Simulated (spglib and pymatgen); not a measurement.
Film: SrAlGeH, P3m1 (No. 156), a = b = 4.2658 Å, c = 4.9673 Å, α = β = 90.00°, γ = 120.00°.

Substrate: ZnO, P6₃mc (No. 186), a = b = 3.2373 Å, c = 5.2221 Å, α = β = 90.00°, γ = 120.00°; face (001).

Task: How well do low-index faces of SrAlGeH match ZnO (001)? Give a small common cell within about 3 % in length and 1 % in angle.

Result: Several could match; the one computed here: lattice matching after Zur and McGill, cells up to 250 Å², about 3 % in length and 1 % in angle, strain as put on the film; geometry alone, chemistry at the interface ignored.

| film face | film meshes | substrate meshes | area (Å²) | side 1 (Å) | side 2 (Å) | angle (°) | strain 1 (%) | strain 2 (%) |
|---|---|---|---|---|---|---|---|---|
| (001) | 4 | 7 | 63.5 | 8.57 | 8.57 | 60.0 | +0.4 | +0.4 |
| (100) | 4 | 9 | 81.7 | 9.71 | 9.71 | 60.0 | -1.6 | -1.6 |
| (110) | 6 | 24 | 217.8 | 9.71 | 22.43 | 90.0 | -2.2 | +1.2 |
| (012) | none | – | – | – | – | – | – | – |

ZnO: Coordinates from mp-2133 of the Materials Project (computed, not measured).

Coordinates from mp-980057 of the Materials Project (computed, not measured). (spglib and pymatgen; tolerance 0.01 Å.)
